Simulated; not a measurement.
NbO:
```yaml
crystal:
  lattice:
    - [4.23350, 0.00000, 0.00000]
    - [0.00000, 4.23350, 0.00000]
    - [0.00000, 0.00000, 4.23350]
  atoms:
    - { symbol: Nb, position: [0.00000, 0.50000, 0.50000] }
    - { symbol: Nb, position: [0.50000, 0.00000, 0.50000] }
    - { symbol: Nb, position: [0.50000, 0.50000, 0.00000] }
    - { symbol: O, position: [0.50000, 0.00000, 0.00000] }
    - { symbol: O, position: [0.00000, 0.50000, 0.00000] }
    - { symbol: O, position: [0.00000, 0.00000, 0.50000] }
```

Relaxed with PBE. Special points in fractions of this cell's reciprocal vectors: Γ (0.000, 0.000, 0.000); X (0.000, 0.500, 0.000); M (0.500, 0.500, 0.000); R (0.500, 0.500, 0.500).

Task: List the band energies nearest the Fermi level at these points for plane-wave PAW PBE.

Result: In eV from the Fermi level; about four levels below and three above (degenerate sets whole), none deeper than 8.9 eV; points with the same levels are listed once.

| k | below | above |
|---|---|---|
| Γ | -4.72 -4.72 -4.72 -3.52 -3.52 -3.52 | 0.25 0.25 0.25 |
| X | -3.05 -0.94 -0.94 -0.66 | 0.21 0.21 0.39 |
| M | -2.21 -2.07 -1.46 -1.46 | 0.84 0.84 0.96 |
| R | -4.69 -4.69 -2.35 -2.35 -2.35 | 0.82 1.93 2.29 2.29 2.29 |

Space group Pm-3m. The workflow started from an entry of the Crystallography Open Database (COD), which files this formula under 3 space groups. Its standing as an ambient phase is unchecked. Symmetry was held in the PBE relaxation; its stability against distortions is not shown here. No spin polarisation was allowed. With an odd number of electrons in the cell and no spin polarisation, the count alone makes it a metal. Spin–orbit coupling is left out wherever it is not named.

Potentials: the later of the program's two PAW sets.
